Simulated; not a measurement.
A run. Input:

Input:
```yaml
crystal:
  lattice:
    - [0.0, 4.6795341083, 4.6795341083]
    - [4.6795341083, 0.0, 4.6795341083]
    - [4.6795341083, 4.6795341083, 0.0]
  atoms:
    - { symbol: Rb, position: [0.75, 0.75, 0.75] }
    - { symbol: Rb, position: [0.25, 0.25, 0.25] }
    - { symbol: Rb, position: [0.5, 0.5, 0.5] }
    - { symbol: In, position: [0.0, 0.0, 0.0] }
    - { symbol: F, position: [0.778721147, 0.221278853, 0.221278853] }
    - { symbol: F, position: [0.221278853, 0.778721147, 0.778721147] }
    - { symbol: F, position: [0.221278853, 0.778721147, 0.221278853] }
    - { symbol: F, position: [0.778721147, 0.221278853, 0.778721147] }
    - { symbol: F, position: [0.221278853, 0.221278853, 0.778721147] }
    - { symbol: F, position: [0.778721147, 0.778721147, 0.221278853] }
kpoints:
  mp_grid: { grid: [5, 5, 5] }
  band_path:
    path:
      - [[0.0, 0.0, 0.0], [0.5, 0.0, 0.5], [0.625, 0.25, 0.625]]  # Γ-X-U
      - [[0.375, 0.375, 0.75], [0.0, 0.0, 0.0], [0.5, 0.5, 0.5], [0.5, 0.25, 0.75], [0.5, 0.0, 0.5]]  # K-Γ-L-W-X
      - [VBM, CBM]
    npoints: 18
hamiltonian:
  xc: r2scan
  pseudopotentials: { kind: paw }
scf:
  n_extra_bands: 20
  convergence: { dr2_threshold: 0.0000000001 }
  occupations: { method: fixed }
checkpoint: { write: static.run }
output:
  forces: true
  stress: true
  eigenvalues: true
  cutoff_correction: 700 eV
  dos:
    e_range: [-15.0, 12.0]
    de: 0.05
    nscf_kmesh: { grid: [8, 8, 8] }
    projected: { site_lists: { cell: [F, In, Rb] } }
```

Output (shortened):

```
Pseudopotential: Rb, paw, valence charge 9
Pseudopotential: In, paw, valence charge 13
Pseudopotential: F, paw, valence charge 7
Functional definition: r2SCAN
Crystal: 10 atoms, lattice volume = 204.945 Å³
Basis set: ecut = 500 eV, 5161 PW (Γ), exchange–correlation on 200×200×200 points (64 copies of the dense FFT grid, shifted against one another)
Bands: 61, of which v1, the nominal top of the filled ones, is band 41 counted from 1 (40 counted from 0)
Symmetry: 48 space group operations
Space group: Fm-3m (ITA 225), of the structure as read, at distance tolerance 5.9e-5 Å
k-points: 10 of 125
SCF iter   1: F=—  HF=-20316.176644 eV  |F-HF|=—  |Δ(HF+E_count)|=         —  Δρ=8.08e-3  dr2=1.07e-1  dr2_τ=1.87e-1  ethr=1.77e-3  ⟨swp⟩=5.0  Hψ=2279  notcnv=0  defer=172
preconditioner: auto → Resta (q_TF=auto, 2.342 Å⁻¹)
SCF iter   2: F=—  HF=-20316.339049 eV  |F-HF|=—  |Δ(HF+E_count)|=   1.62e-1  Δρ=3.77e-3  dr2=1.09e-2  dr2_τ=2.47e-3  ethr=1.31e-4  ⟨swp⟩=3.0  Hψ=1162  notcnv=0  defer=179
SCF iter   3: F=—  HF=-20316.338996 eV  |F-HF|=—  |Δ(HF+E_count)|=   5.32e-5  Δρ=1.37e-3  dr2=2.34e-3  dr2_τ=3.06e-4  ethr=1.33e-5  ⟨swp⟩=3.0  Hψ=890  notcnv=0  defer=179
SCF iter   4: F=—  HF=-20316.338630 eV  |F-HF|=—  |Δ(HF+E_count)|=   3.66e-4  Δρ=2.45e-4  dr2=6.39e-5  dr2_τ=9.38e-6  ethr=2.85e-6  ⟨swp⟩=2.0  Hψ=662  notcnv=0  defer=179
SCF iter   5: F=—  HF=-20316.338653 eV  |F-HF|=—  |Δ(HF+E_count)|=   2.30e-5  Δρ=4.01e-5  dr2=2.84e-6  dr2_τ=5.41e-7  ethr=7.80e-8  ⟨swp⟩=2.6  Hψ=873  notcnv=0  defer=175
SCF iter   6: F=—  HF=-20316.338475 eV  |F-HF|=—  |Δ(HF+E_count)|=   1.78e-4  Δρ=8.39e-6  dr2=9.72e-8  dr2_τ=1.56e-8  ethr=3.46e-9  ⟨swp⟩=2.0  Hψ=854  notcnv=0  defer=148
SCF iter   7: F=—  HF=-20316.338475 eV  |F-HF|=—  |Δ(HF+E_count)|=   2.18e-7  Δρ=2.09e-6  dr2=7.76e-9  dr2_τ=5.79e-10  ethr=1.19e-10  ⟨swp⟩=2.0  Hψ=873  notcnv=0  defer=148
SCF iter   8: F=—  HF=-20316.338475 eV  |F-HF|=—  |Δ(HF+E_count)|=   3.03e-9  Δρ=3.48e-7  dr2=1.76e-10  dr2_τ=2.92e-11  ethr=9.47e-12  ⟨swp⟩=2.0  Hψ=843  notcnv=0  defer=148
SCF iter   9: F=-20316.338475 eV  HF=-20316.338475 eV  |F-HF|=0.00e0  |Δ(HF+E_count)|=  1.82e-11  Δρ=6.18e-8  dr2=6.26e-12  dr2_τ=4.36e-13  ethr=1.00e-12  ⟨swp⟩=14.2  Hψ=4250  notcnv=0
SCF 1 converged in 9 iterations: F = -20316.338475 eV  dr2 = 6.26e-12
NSCF: frozen V_eff on 16 k-points
NSCF: frozen V_eff on 16 k-points
NSCF: frozen V_eff on 16 k-points
NSCF: frozen V_eff on 16 k-points
NSCF: frozen V_eff on 2 k-points
NSCF: frozen V_eff on 8 k-points
NSCF: frozen V_eff on 8 k-points
NSCF: frozen V_eff on 8 k-points
NSCF: frozen V_eff on 129 k-points
NSCF: frozen V_eff on 29 k-points
SCF converged after 9 iterations
Free energy (F): -20316.338475 eV
Harris-Foulkes:  -20316.338475 eV  (|F-HF|=0.00e0)
Internal energy: -20316.338475 eV  (E = F + TS)
E sigma→0 (E₀):  -20316.338475 eV
Estimated correction to a cutoff of 700 eV: -0.042337 eV
Fermi energy:    0.923044 eV
--- Per-component energies (eV) ---
  E_band       = -587.354877
  E_kinetic    = 2076.947283
  E_local      = -7434.573268  (includes V_loc(G=0)·N_el)
  E_nonlocal   = 1326.831857
  E_hartree    = 2736.249163
  E_xc         = -1051.411773
  E_vxc        = -1259.714738  (∫ρ·V_xc dr)
  E_paw        = -13315.259303  (= ΣΔE_a)
  E_vpaw       = -854.047475  (= ΣTr[D̂ρ^β])
  E_aug_tail   = 0.006185  (compensation charges beyond the density's cutoff)
  E_vtau       = 84.697081  (kinetic-family band-sum trace: ∫τ·v_τ [+ j·A + Jᵃ·Aᵃ] dr)
  E_ewald      = -4655.465034
  E_core_change = 0.336415  (= ΣΔE_core)
  E_smearing   =  0.000000  (= −TS)
  E_closure    = 0.000000  (closes the sum)
  Σ components = -20316.338475   (vs F -20316.338475, Δ=0.00e0)
  [band-id]    e_kinetic+e_local+e_nonlocal+2·e_hartree+e_vxc+e_vpaw+e_augmentation_tail+e_vtau = -587.354748   (vs E_band -587.354877, Δ=1.29e-4)
--- Forces (eV/Å), atoms counted from 1 ---
  atom   1  Rb     0.00000000     0.00000000     0.00000000
  atom   2  Rb     0.00000000     0.00000000     0.00000000
  atom   3  Rb     0.00000000     0.00000000     0.00000000
  atom   4  In     0.00000000     0.00000000     0.00000000
  atom   5  F     -0.00097738     0.00000000     0.00000000
  atom   6  F      0.00097738     0.00000000     0.00000000
  atom   7  F      0.00000000    -0.00097738     0.00000000
  atom   8  F      0.00000000     0.00097738     0.00000000
  atom   9  F      0.00000000     0.00000000    -0.00097738
  atom  10  F      0.00000000     0.00000000     0.00097738
  max |Σ_I F_I| component: 7.41e-19 eV/Å
--- Stress (GPa, compression-positive) ---
       -0.001088       0.000000       0.000000
        0.000000      -0.001088       0.000000
        0.000000       0.000000      -0.001088
  P = ⅓ Tr σ = -0.0011 GPa (-0.011 kbar)
--- Band table (eV; the first three rows and the last of 10) ---
  k-point 0: bands = ["-23.2877", "-23.2698", "-21.8197", "-19.9091", "-19.7765", "-19.7765", "-19.7373", "-19.7373", "-19.7373", "-9.6085", "-9.6085", "-9.6085", "-9.5417", "-9.5417", "-6.8588", "-6.8588", "-6.8588", "-6.7940", "-6.7940", "-6.7940", …
  k-point 1: bands = ["-23.2853", "-23.2709", "-21.8177", "-19.9535", "-19.7824", "-19.7824", "-19.7314", "-19.7314", "-19.6972", "-9.6080", "-9.6080", "-9.6073", "-9.5488", "-9.5488", "-6.8491", "-6.8491", "-6.8439", "-6.7950", "-6.7950", "-6.7772", …
  k-point 2: bands = ["-23.2798", "-23.2743", "-21.8145", "-20.0054", "-19.7897", "-19.7897", "-19.7242", "-19.7242", "-19.6522", "-9.6072", "-9.6072", "-9.6053", "-9.5601", "-9.5601", "-6.8270", "-6.8270", "-6.8035", "-6.8035", "-6.8025", "-6.7683", …
  k-point 9: bands = ["-23.2778", "-23.2750", "-21.8150", "-20.0052", "-19.7857", "-19.7605", "-19.7382", "-19.7292", "-19.6708", "-9.6062", "-9.6058", "-9.6053", "-9.5557", "-9.5449", "-6.8454", "-6.8279", "-6.8216", "-6.7880", "-6.7536", "-6.7500", …
```

Cost: around 2.2 core-minutes (rough) on shared cores.

The first step of the workflow began from a Materials Project structure, measured or hypothetical; the Crystallography Open Database copy checked does not list it. Whether it is the stable phase at ambient conditions was not checked. The cell was relaxed with r²SCAN under the symmetry of its start; its stability against distortions is not shown here. Spin–orbit coupling is left out wherever it is not named.

Potentials: the later of the program's two PAW sets.

The program is a plane-wave DFT code.
